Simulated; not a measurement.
In r²SCAN (plane waves, PAW), ZnS in the 6H polytype structure (P6_3mc) relaxes to a = 3.809 Å, c = 18.690 Å. Zn on 2a has 4 nearest neighbours from 2.33 Å (tetrahedral); Zn on 2b has 4 nearest neighbours from 2.33 Å (tetrahedral); Zn on 2b has 4 nearest neighbours from 2.33 Å (tetrahedral); S on 2a has 4 nearest neighbours from 2.33 Å (tetrahedral). Its formation energy from the elements is -0.98 eV/atom, with no fitted shifts.

It is gapped at this level: 2.73 eV (direct). The valence maximum lies at Γ and the conduction minimum at Γ. HSE06 on the same cell gives 3.40 eV. Electrons at the band edge weigh 0.19 mₑ (isotropic).

The bulk modulus is 78.5 GPa. The relaxed-ion elastic constants in GPa are C11 = 129, C12 = 59.9, C13 = 45.1, C33 = 148, C44 = 30.6. The elastic constants imply a Debye temperature near 362 K. Perturbation theory gives ε∞ = 5.41 (xx = yy), 5.49 (zz). Letting the ions move raises it to ε0 = 8.44 (xx = yy), 8.67 (zz). Born charges are Zn +1.98 to +2.00, S -1.99 to -1.98 e. Without the LO–TO term the highest mode at Γ lies at 341 cm⁻¹. Bader charges are Zn +0.96 to +0.97, S -0.97 to -0.96 e.

The workflow started from an entry of the Crystallography Open Database (COD). Its sites differ from those of the usual phase in this space group: another stacking or structure type. Symmetry was held in the r²SCAN relaxation; its stability against distortions is not shown here. The references are the lowest solids computed at this level, not always the standard phases.

Potentials: the later of the program's two PAW sets.
